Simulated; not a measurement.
A starting guess for Al:

```
CELL_PARAMETERS angstrom
      0.00000     2.02500     2.02500
      2.02500     0.00000     2.02500
      2.02500     2.02500     0.00000
ATOMIC_POSITIONS crystal
  Al 0.00000 0.00000 0.00000
```

What pressure does the unnamed program at the LDA level (PAW) find here?

-3.9 GPa.

Cell and atoms are relaxed under the start's symmetry. What changes?

The volume shrinks by 5.1 % and the energy changes by -11 meV/atom; space group Fm-3m. Structure at the end of this first relaxation, on a 14×14×14 k-mesh:
```
CELL_PARAMETERS angstrom
      0.00000     1.98982     1.98982
      1.98982     0.00000     1.98982
      1.98982     1.98982     0.00000
ATOMIC_POSITIONS crystal
  Al 0.00000 0.00000 0.00000
```

Symmetry was held in the LDA relaxation.

Potentials: the earlier of the program's two PAW sets. The files were generated under PBE; for other functionals the program regenerates the frozen cores, and for LDA and PBEsol the local potential too.
